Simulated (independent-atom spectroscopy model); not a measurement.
# X-ray reflectivity of Ir / Si

Simulated: specular X-ray reflectivity by Parratt recursion with Névot-Croce roughness and Henke factors; no beam divergence or background; θ is the grazing angle of incidence, not 2θ. Photon energy 10000 eV; layers from the top.

```tsv
layer	density (g/cm³)	thickness (nm)	roughness of its top (nm)
Ir	20.06	32.7	0.27
Si	2.33	substrate	0.79
```

```
θ (°)  log₁₀ R
 0.07    -0.01
 0.09    -0.01
 0.11    -0.02
 0.13    -0.02
 0.15    -0.02
 0.17    -0.02
 0.19    -0.03
 0.21    -0.03
 0.23    -0.04
 0.25    -0.04
 0.27    -0.05
 0.29    -0.05
 0.31    -0.06
 0.33    -0.07
 0.35    -0.07
 0.37    -0.09
 0.39    -0.10
 0.41    -0.13
 0.43    -0.19
 0.45    -0.34
 0.47    -0.54
 0.49    -0.82
 0.51    -0.90
 0.53    -0.94
 0.55    -1.36
 0.57    -1.25
 0.59    -1.18
 0.61    -1.52
 0.63    -1.78
 0.65    -1.48
 0.67    -1.50
 0.69    -1.86
 0.71    -2.10
 0.73    -1.79
 0.75    -1.73
 0.77    -2.00
 0.79    -2.39
 0.81    -2.16
 0.83    -1.98
 0.85    -2.08
 0.87    -2.44
 0.89    -2.58
 0.91    -2.30
 0.93    -2.22
 0.95    -2.40
 0.97    -2.74
 0.99    -2.72
 1.01    -2.49
 1.03    -2.47
 1.05    -2.66
```

The reflectivity stays below one half from 0.45° on. Away from its ends the grid shows 6 minima deeper than 0.02 in log₁₀ R, and log₁₀ R is -2.7 at 1.05°.
